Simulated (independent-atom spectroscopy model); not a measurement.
**X-ray reflectivity of B₄C / GaP / Ir / Zr / SiC**

Model calculation of the specular X-ray reflectivity by Parratt recursion with Névot-Croce roughness and Henke factors; no beam divergence or background; θ is the grazing angle of incidence, not 2θ. Photon energy 6930.3 eV; layers from the top.

| layer | density (g/cm³) | thickness (nm) | roughness of its top (nm) |
| --- | --- | --- | --- |
| B₄C | 2.27 | 2.99 | 0.2 |
| GaP | 4.13 | 5.94 | 0.79 |
| Ir | 20.94 | 1.62 | 0.53 |
| Zr | 5.89 | 17.5 | 0.54 |
| SiC | 3.21 | substrate | 0.89 |

| θ (°) | log₁₀ R |
| --- | --- |
| 0.09 | -0.01 |
| 0.13 | -0.01 |
| 0.17 | -0.01 |
| 0.21 | -0.02 |
| 0.25 | -0.02 |
| 0.29 | -0.03 |
| 0.33 | -0.06 |
| 0.37 | -0.11 |
| 0.41 | -0.28 |
| 0.45 | -0.64 |
| 0.49 | -0.77 |
| 0.53 | -0.90 |
| 0.57 | -1.09 |
| 0.61 | -1.26 |
| 0.65 | -1.30 |
| 0.69 | -1.24 |
| 0.73 | -1.22 |
| 0.77 | -1.28 |
| 0.81 | -1.41 |
| 0.85 | -1.55 |
| 0.89 | -1.65 |
| 0.93 | -1.69 |
| 0.97 | -1.73 |
| 1.01 | -1.78 |
| 1.05 | -1.86 |
| 1.09 | -1.93 |
| 1.13 | -1.97 |
| 1.17 | -1.99 |
| 1.21 | -2.00 |
| 1.25 | -2.05 |
| 1.29 | -2.14 |
| 1.33 | -2.27 |
| 1.37 | -2.41 |
| 1.41 | -2.52 |
| 1.45 | -2.60 |
| 1.49 | -2.66 |
| 1.53 | -2.70 |
| 1.57 | -2.73 |
| 1.61 | -2.76 |
| 1.65 | -2.78 |
| 1.69 | -2.80 |
| 1.73 | -2.82 |
| 1.77 | -2.87 |
| 1.81 | -2.96 |
| 1.85 | -3.08 |
| 1.89 | -3.23 |
| 1.93 | -3.39 |
| 1.97 | -3.53 |
| 2.01 | -3.65 |
| 2.05 | -3.72 |

The reflectivity stays below one half from 0.45° on. Away from its ends the grid shows 1 minimum deeper than 0.02 in log₁₀ R, and log₁₀ R is -3.7 at 2.05°.
